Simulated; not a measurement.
With the unnamed program at the r²SCAN+D4 level (PAW), HfBrN in the orthorhombic phase (Pmmn; Hf on 2b, Br on 2a, N on 2a) relaxes to a = 3.562 Å, b = 4.102 Å, c = 8.781 Å. Br has 2 nearest neighbours from 2.73 Å (bent). Its formation energy from the elements is -1.92 eV/atom, with no fitted shifts.

The Kohn–Sham gap is 2.52 eV (smallest direct gap 2.52 eV). HSE06 on the same cell gives 3.23 eV. Gap from r²SCAN+D4 with spin–orbit coupling: 2.54 eV. The hole mass is 0.34, 0.52, 13 mₑ (principal values).

Bader charges are Hf +2.42, Br -0.66, N -1.76 e.

The workflow started from a Materials Project entry (that database holds measured and hypothetical structures alike); the Crystallography Open Database files this formula in space group No. 59, but the cells were not matched. Its standing as an ambient phase is unchecked. The r²SCAN+D4 relaxation kept the symmetry of its start; whether a distortion lowers the energy is not shown. The run is not spin-polarised. The references are the lowest solids computed at this level, not always the standard phases (solids in place of the gases). Scalar-relativistic: spin–orbit coupling is off unless named, which matters more the heavier the elements.

Potentials: the later of the program's two PAW sets.
